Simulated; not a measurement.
VN (rock salt)

```xyz
2
Lattice="0.0000 2.0584 2.0584 2.0584 0.0000 2.0584 2.0584 2.0584 0.0000" Properties=species:S:1:pos:R:3 pbc="T T T"
N      0.0000     0.0000     0.0000
V      2.0584     2.0584     2.0584
```

In each cell atom 2 (V, nearest neighbour N at 2.058 Å; its periodic images, 2.9 Å or more away, move with it) moves by s·(0.707, 0.707, 0.000) (along Cartesian [110]), the rest being held.

Method: PBE (plane waves to 420 eV, PAW, scalar-relativistic). k mesh 16×16×16 (Γ-centred), Fermi-Dirac smearing 0.05 eV. The energy includes the smearing's −TS. With partly filled bands, energies and forces of such displacements shift with the k mesh and the smearing. VN is run without spin polarisation. VN was relaxed with its symmetry unable to fall. ΔE is measured from the undisplaced structure. The last digit holds for this mesh only.

```json
[
 {"s (Å)": "-0.410", "ΔE (meV/cell)": "650.7"},
 {"s (Å)": "-0.328", "ΔE (meV/cell)": "390.2"},
 {"s (Å)": "-0.246", "ΔE (meV/cell)": "202.1"},
 {"s (Å)": "-0.164", "ΔE (meV/cell)": "79.9"},
 {"s (Å)": "-0.082", "ΔE (meV/cell)": "17.6"},
 {"s (Å)": "0.000", "ΔE (meV/cell)": "0.0"},
 {"s (Å)": "0.082", "ΔE (meV/cell)": "17.6"},
 {"s (Å)": "0.164", "ΔE (meV/cell)": "79.9"},
 {"s (Å)": "0.246", "ΔE (meV/cell)": "202.1"},
 {"s (Å)": "0.328", "ΔE (meV/cell)": "390.2"},
 {"s (Å)": "0.410", "ΔE (meV/cell)": "650.7"}
]
```

What force constant k = d²E/ds² at s = 0 does the table give?

5.0 eV/Å². It is the second difference of the nearest points, corrected with the next pair.

With k = 5.06 eV/Å² from the forces, is the well harmonic out to s = 0.410 Å?

½ks² = 426 meV/cell against the computed 651 meV/cell, so the well is stiffer than harmonic there.

(For displaced atoms, the force is minus the slope of the energy, and its curvature is a force constant, which sets phonon frequencies.)
